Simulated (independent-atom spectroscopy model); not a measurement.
Simulated: refractive index n = 1 − δ + i β from Henke atomic scattering factors, independent atoms; the tables cover 30 eV to 30 keV.

The intended calculation: HoSiCu, density 7.816 g/cm³, photon energy 1486.7 eV.

Q: The run returned δ = 4.269e-01 and β = 2.730e-01. What was wrong with the input?

A: The density was typed in kg/m³, 1000 times too large, and δ and β scale with it. The sound input gives δ = 4.269e-04 and β = 2.730e-04. The typed input was:

```yaml
formula: HoSiCu
density: 7816   # g/cm3
photon_energy: 1486.7   # eV
```
